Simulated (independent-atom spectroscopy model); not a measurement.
Electron backscattering and penetration of Nb₃IrSe₈

Material: Nb₃IrSe₈, density 6.588 g/cm³ (from a DFT-relaxed cell). Monte Carlo simulation with 6000 electron tracks, free-atom Dirac elastic cross sections and the Joy-Luo stopping power; no straggling, secondaries or channelling.

Beam tilt 60° from the normal.

| beam (keV) | backscatter coefficient | mean exit energy / beam energy | depth holding 99 % of tracks (nm) | median deposition depth (nm) | radius holding 90 % of exits (nm) |
| --- | --- | --- | --- | --- | --- |
| 3 | 0.53 | 0.75 | 69 | 16 | 42 |
| 15 | 0.56 | 0.79 | 830 | 210 | 490 |
| 50 | 0.58 | 0.81 | 6100 | 1600 | 3400 |

Run: 1.7 s of CPU time on 1 thread of Intel(R) Xeon(R) Processor @ 2.60GHz (shared host), peak memory 0.87 GiB.
